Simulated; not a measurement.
Relaxed candidate structures of W₂C:

**A**
```xyz
3
Lattice="1.4936 0.8623 5.0856 -1.4936 0.8623 5.0856 0.0000 -1.7246 5.0856" Properties=species:S:1:pos:R:3 pbc="T T T"
W      0.0000     0.0000     8.9277
C      0.0000     0.0000     0.0000
W      0.0000     0.0000     6.3291
```

**B**
```xyz
6
Lattice="2.9615 0.0000 0.0000 -1.4808 2.5648 0.0000 0.0000 0.0000 9.9893" Properties=species:S:1:pos:R:3 pbc="T T T"
W      0.0000     0.0000     1.3063
C      1.4808     0.8549     2.5734
W      0.0000     1.7098     3.8346
W      1.4808     0.8549     6.1547
C      0.0000     1.7098     7.4159
W      0.0000     0.0000     8.6830
```

**C**
```xyz
6
Lattice="2.9901 0.0000 0.0000 -1.4951 2.5895 0.0000 0.0000 0.0000 9.5351" Properties=species:S:1:pos:R:3 pbc="T T T"
W      0.0000     0.0000     0.0145
C      0.0000     1.7264     8.3215
W      1.4951     0.8632     7.0847
W      0.0000     0.0000     4.7821
C      1.4951     0.8632     3.5539
W      0.0000     1.7264     2.3171
```

Question: Put the candidates in order of energy per atom, lowest first, for PBE-D3(BJ) (plane waves to 420 eV, PAW, scalar-relativistic).

Answer: C (reference), B (+0.23 eV/atom), A (+0.47 eV/atom)

The lowest structure calculated is not among these: it has the same space group as A (R-3m, hR3) but its layers are stacked with a different shift; it lies 0.02 eV/atom below the lowest of them. Each run could gain symmetry but not lose that of its start, so entries can be saddle points. All of these are generated cells (placed on structure types, drawn at random, substituted or restacked) that were not matched to a known phase here. The real structure of this composition may not be among these. Energies are at zero temperature and pressure, without zero-point motion. No spin polarisation in the result.
